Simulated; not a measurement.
MoSe (CsCl type, Pm-3m), a = 3.1069 Å, b = 3.1069 Å, c = 3.1069 Å, α = 90.00°, β = 90.00°, γ = 90.00°.

Relaxed with PBEsol.

**Question.** Decompose the optical modes at the zone centre into irreducible representations, and say which are infrared and Raman allowed.

**Answer.** Point group m-3m: Γ_opt = T1u. Infrared: T1u. Raman: none.

**Question.** Assign frequencies (DFPT, plane-wave PAW PBEsol).

**Answer.** T1u 152 cm⁻¹.

A made-up cell: these elements were put on the sites of a structure type; neither database checked (COD, Materials Project) lists it. Whether it is the stable phase at ambient conditions was not checked. The PBEsol relaxation kept the symmetry of its start; its stability against distortions is not shown here. The run is not spin-polarised. As this level gives no gap, phonon frequencies hold no LO–TO term and depend on the k-mesh and smearing (Fermi–Dirac, 0.1 eV here).

Potentials: the earlier of the program's two PAW sets. The files were generated under PBE; for other functionals the program regenerates the frozen cores, and for LDA and PBEsol the local potential too.
